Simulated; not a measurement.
PbS:
```
PbS
1.0
    2.08711     1.20500     3.40711
   -2.08711     1.20500     3.40711
    0.00000    -2.40999     3.40711
Pb S
1 1
Cartesian
  0.00000   0.00000   5.11067
  0.00000   0.00000   0.00000
```

Relaxed with PBEsol. Special points in fractions of this cell's reciprocal vectors: Γ (0.000, 0.000, 0.000); T (0.500, 0.500, 0.500); H2 (0.750, 0.250, 0.500); H0 (0.500, -0.250, 0.250); L (0.500, 0.000, 0.000); S0 (0.375, -0.375, 0.000); S2 (0.625, 0.000, 0.375); F (0.500, 0.000, 0.500).

Task: List the band energies nearest the valence-band maximum at these points for PBEsol (plane waves, PAW).

Result: In eV from the valence-band maximum; about four levels below and three above (degenerate sets whole), none deeper than 8.9 eV; points with the same levels are listed once.

```tsv
k	below	above
Γ	-6.04 -2.27 -2.27 -2.27	5.19 5.19 5.19
T	-1.86 -1.86 0.00	0.19 1.83 1.83
H2	-8.06 -4.61 -4.61 -1.07	2.08 4.56 4.57
L	-1.86 -1.86 0.00	0.19 1.83 1.84
S0	-8.10 -4.97 -3.07 -2.59	3.23 4.08 5.00
F	-7.27 -5.41 -3.59 -3.58	3.62 5.55 5.68 5.68
```

Space group Fm-3m (rock salt). The PBEsol relaxation kept the symmetry of its start. Point labels and valley counts follow the cell and symmetry of the run, lower than the named group. Spin–orbit coupling is left out wherever it is not named.

Potentials: the later of the program's two PAW sets.
